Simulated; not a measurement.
**Question.** Volume from LDA minus that from PBEsol (% of the latter), each on its own relaxed cell (plane waves, PAW; no spin–orbit coupling, no Hubbard U), over 28 phases of the class «transition-metal oxides»: what sign and size do you expect?

**Answer.** Mean -2.9 %, median -2.6 %, mean absolute 2.9 %; eight in ten lie between -4.2 and -2.2 %, and 0 % are above zero.

Some cases that may be named, with their rank among the 28 from the lowest: VBiO4, C2 (V on 2a, Bi on 2b, O on 4c, O on 4c) -7.6 % (rank 1); Ag2O, Pn-3m (Ag on 4c, O on 2a) -4.4 % (rank 2); LaTiO3, cubic perovskite -2.6 % (rank 16); HfO2, fluorite -2.5 % (rank 17); Ta2O5, Cmmm (Ta on 4i, O on 4j, O on 4i, O on 2a) -2.0 % (rank 27); WO3, ReO3 type -1.8 % (rank 28).

The phases are those computed here (of each formula those with measured values and the lowest at some level), not a balanced benchmark, and neither functional is the truth. Pairs that end in unlike spin orders or unlike minima (c/a over 6 % apart, 30 % for weakly bound crystals), magnets with 4f shells, solids of gases and phases set aside for tests are left out.

1 of the phases carry moments, in the orders computed and without U. 1 are weakly bound layers, chains or molecules.

Not the usual ambient phase: VBiO4, C2 (V on 2a, Bi on 2b, O on 4c, O on 4c); HfO2, fluorite. Standing as an ambient phase not checked: LaTiO3, cubic perovskite; Ta2O5, Cmmm (Ta on 4i, O on 4j, O on 4i, O on 2a); WO3, ReO3 type. Unstable at this level: Ag2O, Pn-3m (Ag on 4c, O on 2a) with LDA; Ag2O, Pn-3m (Ag on 4c, O on 2a) with PBEsol; HfO2, fluorite with LDA; WO3, ReO3 type with LDA. All cells were relaxed under the symmetry of their starts (and spin orders); stability against distortions was not tested throughout. Named crystals with no word on spin ran without spin polarisation. Spin–orbit coupling is left out wherever it is not named.

Potentials: the later of the program's two PAW sets.

The program is a plane-wave DFT code.
